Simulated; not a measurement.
Crystals of one structure type (rock salt), relaxed and computed with plane-wave PAW PBEsol.

```tsv
crystal	a (Å)	ΔH_f (eV/atom)	B₀ by P(V) fit (GPa)
NbC	4.450	-0.62	320
NbN	4.380	-1.15	333
AlRu	4.930	0.22	156
NbRu	?	?	?
MoRu	5.043	0.94	236
TaRu	5.147	0.40	218
```

### Question
Fill in the missing entries.

### Answer

- NbRu, a (Å): 5.134
- NbRu, ΔH_f (eV/atom): 0.43
- NbRu, B₀ by P(V) fit (GPa): 206

Typed or built starts, not in the databases checked: AlRu, rock salt; NbRu, rock salt; MoRu, rock salt; TaRu, rock salt. Unstable at this level: AlRu, rock salt; NbRu, rock salt; MoRu, rock salt; TaRu, rock salt. All cells were relaxed under the symmetry of their starts (and spin orders); stability against distortions was not tested throughout. Rows with no word on spin ran without spin polarisation. Spin–orbit coupling is left out wherever it is not named.

Potentials: the later of the program's two PAW sets.

Formation energies count from the lowest solids of the elements computed at the same level, not from gases.
